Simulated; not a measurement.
BeF$_{2}$:
```cif
data_Be3F6
_chemical_formula_sum 'Be3 F6'
_space_group_name_H-M_alt 'P 1'
_space_group_IT_number 1
_cell_length_a 4.68159
_cell_length_b 4.68159
_cell_length_c 5.14045
_cell_angle_alpha 90.000
_cell_angle_beta 90.000
_cell_angle_gamma 120.000
loop_
_space_group_symop_operation_xyz
  'x, y, z'
loop_
_atom_site_label
_atom_site_type_symbol
_atom_site_fract_x
_atom_site_fract_y
_atom_site_fract_z
_atom_site_occupancy
Be1 Be 0.46306 0.00000 0.33333 1
Be2 Be 0.00000 0.46306 0.66667 1
Be3 Be 0.53694 0.53694 0.00000 1
F1 F 0.41264 0.27874 0.22263 1
F2 F 0.72126 0.13391 0.55597 1
F3 F 0.86609 0.58736 0.88930 1
F4 F 0.27874 0.41264 0.77737 1
F5 F 0.13391 0.72126 0.44403 1
F6 F 0.58736 0.86609 0.11070 1
```

Relaxed with r²SCAN.

### Question
Decompose the optical modes at the zone centre into irreducible representations, and say which are infrared and Raman allowed.

### Answer
Point group 32: Γ_opt = 4A1 + 4A2 + 8E. Infrared: A2, E. Raman: A1, E.

### Question
Assign frequencies (DFPT, DFT-r²SCAN with PAW potentials; without the LO–TO term).

### Answer
E 97, A1 180, E 196, A2 268, E 308, A1 311, A1 369, E 388, A2 427, E 600, E 766, A2 767, A1 768, E 820, A2 827, E 878 cm⁻¹.

Space group P3_121. The workflow started from a Materials Project entry (that database holds measured and hypothetical structures alike); the Crystallography Open Database files this formula in space group No. 152, but the cells were not matched. Its standing as an ambient phase is unchecked. The r²SCAN relaxation kept the symmetry of its start; whether a distortion lowers the energy is not shown.

Potentials: the earlier of the program's two PAW sets. The files were generated under PBE; for other functionals the program regenerates the frozen cores, and for LDA and PBEsol the local potential too.
